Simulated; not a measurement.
Bi₂HSe₃:
```xyz
6
Lattice="2.0062 1.1583 10.2481 -2.0062 1.1583 10.2481 0.0000 -2.3166 10.2481" Properties=species:S:1:pos:R:3 pbc="T T T"
Se     0.0000     0.0000     0.0363
Bi     0.0000     0.0000    18.5917
Bi     0.0000     0.0000    12.2679
Se     0.0000     0.0000     6.5373
Se     0.0000     0.0000    24.1712
H      0.0000     0.0000     4.9777
```

Relaxed with LDA. Special points in fractions of this cell's reciprocal vectors: Γ (0.000, 0.000, 0.000); T (0.500, 0.500, 0.500); H2 (0.825, 0.175, 0.500); H0 (0.500, -0.175, 0.175); L (0.500, 0.000, 0.000); S0 (0.338, -0.338, 0.000); S2 (0.662, 0.000, 0.338); F (0.500, 0.000, 0.500).

List the band energies nearest the Fermi level at these points for plane-wave PAW LDA.

In eV from the Fermi level; about four levels below and three above (degenerate sets whole), none deeper than 8.9 eV; points with the same levels are listed once.

```csv
k,below,above
Γ,-1.65 -1.65 -1.05 -0.25,0.97 0.97 1.64
T,-1.93 -1.93 -1.83 -1.83 -1.70,0.25 1.16 1.16
H2,-2.96 -2.41 -1.90 -0.17,0.62 1.55 2.60
L,-3.30 -1.92 -1.72 -0.50,0.99 1.38 1.95
S0,-2.81 -2.60 -1.87 -0.16,0.73 1.42 2.77
F,-2.85 -2.28 -2.26 -0.60,1.00 1.50 1.77
```

Space group R3m. The start of the workflow was typed in or built on a structure type; neither database checked (COD, Materials Project) lists it. Its standing as an ambient phase is unchecked. The cell was relaxed with LDA under the symmetry of its start; its stability against distortions is not shown here. A crystal of weakly bound layers computed without a dispersion correction: the cell and the soft elastic constants depend strongly on that. With an odd number of electrons in the cell and no spin polarisation, the count alone makes it a metal. Spin–orbit coupling is left out wherever it is not named.

Potentials: the earlier of the program's two PAW sets. The files were generated under PBE; for other functionals the program regenerates the frozen cores, and for LDA and PBEsol the local potential too.
